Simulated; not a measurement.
Total density of states per atom from DFT-r²SCAN with PAW potentials, in 0.25 eV bins, energy from the Fermi level:

```
E (eV) | states/eV/atom
    -7.85 |  0.00
    -7.60 |  0.00
    -7.35 |  0.00
    -7.10 |  0.00
    -6.85 |  0.01
    -6.60 | # 0.14
    -6.35 | # 0.19
    -6.10 | # 0.23
    -5.85 | ######################## 6.20
    -5.60 | ############# 3.35
    -5.35 | ### 0.66
    -5.10 | ## 0.62
    -4.85 | ## 0.54
    -4.60 | ## 0.55
    -4.35 | ### 0.79
    -4.10 | ## 0.54
    -3.85 | ### 0.89
    -3.60 | ### 0.88
    -3.35 | ### 0.83
    -3.10 | ### 0.89
    -2.85 | #### 1.13
    -2.60 | #### 1.07
    -2.35 | #### 0.95
    -2.10 | #### 1.02
    -1.85 | ### 0.72
    -1.60 | ## 0.50
    -1.35 | ## 0.41
    -1.10 | # 0.26
    -0.85 | # 0.19
    -0.60 | # 0.15
    -0.35 | # 0.14
    -0.10 | # 0.14
     0.15 | # 0.16
     0.40 | # 0.18
     0.65 | # 0.22
     0.90 | # 0.36
     1.15 | #### 1.02
     1.40 | ############################## 7.66
     1.65 | #### 0.93
     1.90 | ## 0.42
     2.15 | ## 0.62
     2.40 | ### 0.83
     2.65 | ## 0.57
     2.90 | ### 0.85
     3.15 | ##### 1.19
     3.40 | #### 0.99
     3.65 | ### 0.85
     3.90 | #### 1.06
     4.15 | #### 1.00
     4.40 | #### 1.09
     4.65 | ### 0.69
```

Problem. Pick the material that matches.
A) GdMg, CsCl type
B) Gd2In, P6_3/mmc (Gd on 2d, Gd on 2a, In on 2c)
C) GdSe2, P4/nmm (Gd on 2c, Se on 2a, Se on 2c)
D) GdSi2Ni2, I4/mmm (Gd on 2a, Si on 4e, Ni on 4d)

Solution. C, GdSe2, P4/nmm (Gd on 2c, Se on 2a, Se on 2c). Within 0.5 eV of the Fermi level: Se 4p 77 %, Gd 5d 11 %, Gd 4f 6 %. Projections are on Löwdin-orthogonalised atomic valence shells; empty p or d shells of many metals are not among them.

The first step of the workflow began from a Materials Project structure, measured or hypothetical; the Crystallography Open Database copy checked does not list it. Its standing as an ambient phase is unchecked. The r²SCAN relaxation kept the symmetry of its start; its stability against distortions is not shown here. Magnetic state: ferromagnetic, chosen from 2 collinear starts compared on coarse meshes (ties went to the first, and starts can fall back to one state), not a proven ground state. Caveat: open 4f shells can settle in a state that is not the lowest. Other orbital occupations within this spin state were not tried. No Hubbard U is applied. The compound may be a true metal, but semilocal functionals without U, or a wrong spin order, can also close a gap. Spin–orbit coupling is left out wherever it is not named.

Potentials: the later of the program's two PAW sets.
